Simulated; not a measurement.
Relaxed-ion elastic tensor of LaAlO3 (cubic perovskite, Pm-3m) in GPa (Voigt order), plane-wave PAW LDA; density 6.80 g/cm³, 10.45 Å³ per atom.

|  | 1 | 2 | 3 | 4 | 5 | 6 |
|---|---|---|---|---|---|---|
| 1 | 387 | 141 | 141 | 0.0 | 0.0 | 0.0 |
| 2 | 141 | 387 | 141 | 0.0 | 0.0 | 0.0 |
| 3 | 141 | 141 | 387 | 0.0 | 0.0 | 0.0 |
| 4 | 0.0 | 0.0 | 0.0 | 170 | 0.0 | 0.0 |
| 5 | 0.0 | 0.0 | 0.0 | 0.0 | 170 | 0.0 |
| 6 | 0.0 | 0.0 | 0.0 | 0.0 | 0.0 | 170 |

**Question.** Is the crystal mechanically stable?

**Answer.** Yes: the smallest eigenvalue of C is 170 GPa.

**Question.** Work out the Voigt, Reuss and Hill averages.

**Answer.** K_V = 223, K_R = 223, K_H = 223; G_V = 151, G_R = 147, G_H = 149 GPa.

**Question.** Give Young's modulus, Poisson's ratio, Pugh's ratio and the universal anisotropy index.

**Answer.** E = 9KG/(3K + G) = 366 GPa; ν = 0.23; K/G = 1.50 (brittle by the Pugh limit of 1.75); A_U = 5G_V/G_R + K_V/K_R − 6 = 0.12.

**Question.** Estimate the sound speeds and the Debye temperature.

**Answer.** v_l = √((K + 4G/3)/ρ) = 7880 m/s, v_t = √(G/ρ) = 4680 m/s, mean 5190 m/s; Θ = (h/k)(3n/4πV)^(1/3) v_m = 706 K.

**Question.** Give the Zener ratio and Young's modulus along [100], [110] and [111].

**Answer.** A = 2C44/(C11 − C12) = 1.38; 1/E = S11 − 2(S11 − S12 − S44/2)Γ with Γ = 0, 1/4, 1/3 gives 312, 378, 406 GPa.

**Question.** Solve the Christoffel equation for the three sound speeds along [100], [110], [111].

**Answer.** Eigenvalues of C_ijkl n_j n_l equal ρv². In km/s, slowest first: [100] 4.99, 4.99, 7.55; [110] 4.25, 4.99, 7.99; [111] 4.52, 4.52, 8.13.

This is a known high-temperature phase of the composition, computed here at zero pressure and temperature. Symmetry was held in the LDA relaxation. At this level the phase is dynamically unstable (imaginary phonons). Scalar-relativistic: spin–orbit coupling is off unless named, which matters more the heavier the elements.

Potentials: the earlier of the program's two PAW sets. The files were generated under PBE; for other functionals the program regenerates the frozen cores, and for LDA and PBEsol the local potential too.
